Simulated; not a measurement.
ScF₃:
```
ScF3
1.0
    4.02048     0.00000     0.00000
    0.00000     4.02048     0.00000
    0.00000     0.00000     4.02048
Sc F
1 3
Direct
  0.00000   0.00000   0.00000
  0.00000   0.00000   0.50000
  0.50000   0.00000   0.00000
  0.00000   0.50000   0.00000
```

Relaxed with PBEsol.

Task: Decompose the optical modes at the zone centre into irreducible representations, and say which are infrared and Raman allowed.

Result: Point group m-3m: Γ_opt = 2T1u + T2u. Infrared: T1u. Raman: none.

Task: Assign frequencies (DFPT, the unnamed program at the PBEsol level (PAW); without the LO–TO term).

Result: T2u 130, T1u 192, T1u 447 cm⁻¹.

Space group Pm-3m (ReO3 type). The first step of the workflow began from a Materials Project structure, measured or hypothetical; the Crystallography Open Database files this formula in space group No. 221, but the cells were not matched. Whether it is the stable phase at ambient conditions was not checked. Symmetry was held in the PBEsol relaxation; phonons on a q-mesh show no instability. No spin polarisation was allowed.

Potentials: the later of the program's two PAW sets.
